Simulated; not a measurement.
Formation energies at 0 K from plane-wave PAW r²SCAN, against the elements in the same set-up, with no fitted corrections:

| phase | ΔH_f (eV/atom) |
|---|---|
| ScGa3, Cu3Au type | -0.525 |
| ScGa2, Imma (Ga on 8h, Sc on 4e) | -0.639 |

### Question
Is ScGa, Cmcm (Sc on 4c, Ga on 4c) stable against these phases and the elements? Estimate its formation energy too.

### Answer
Its ΔH_f is -0.703 eV/atom. The lowest competing mixture is 0.75 ScGa2 + 0.25 Sc (fractions of atoms) at -0.479 eV/atom, so it lies 224 meV/atom below it and is stable within this set. The full set behind this holds at least three quarters of the ordered compounds of these elements in the selection from the Crystallography Open Database that was checked; others could change the result.

Standing as an ambient phase not checked: ScGa, Cmcm (Sc on 4c, Ga on 4c); ScGa3, Cu3Au type; ScGa2, Imma (Ga on 8h, Sc on 4e). All cells were relaxed under the symmetry of their starts (and spin orders); stability against distortions was not tested throughout. Rows with no word on spin ran without spin polarisation. Spin–orbit coupling is left out wherever it is not named.

Potentials: the later of the program's two PAW sets.

Formation energies count from the lowest solids of the elements computed at the same level, not from gases.
